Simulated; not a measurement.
Given:

MgSe:
Space group F-43m (No. 216); a = b = c = 5.9950 Å, α = β = γ = 90.00°

```
atom  site  symmetry       x       y       z
----  ----  --------  ------  ------  ------
Mg      4a      -43m  0.0000  0.0000  0.0000
Se      4c      -43m  0.2500  0.2500  0.2500
```
(The calculation used a cell of 2 atoms; values per cell refer to that cell.)

This is the PBE-relaxed structure.

Question: All from DFT-PBE with PAW potentials, unless another level is named. Predict the electron effective mass.

Answer: 0.19 mₑ (isotropic).

Question: Predict the hole effective mass, band 2 of 3 at the edge.

Answer: 1.2 along [100], 1.2 along [110], 3.1 along [111] (mₑ).

Question: What about the weight of the conduction-edge state by species (Voronoi cells)?

Answer: Mg 62 %, Se 38 %.

The first step of the workflow began from a Materials Project structure, measured or hypothetical; the Crystallography Open Database copy checked does not list it. COD files the formula under space group No. 225, so this cell is another polymorph or a model. Whether it is the stable phase at ambient conditions was not checked. Symmetry was held in the PBE relaxation; its stability against distortions is not shown here. Spin–orbit coupling is left out wherever it is not named.

Potentials: the later of the program's two PAW sets.

Edges and masses are those of Kohn–Sham bands, whose gap is no quasiparticle gap.
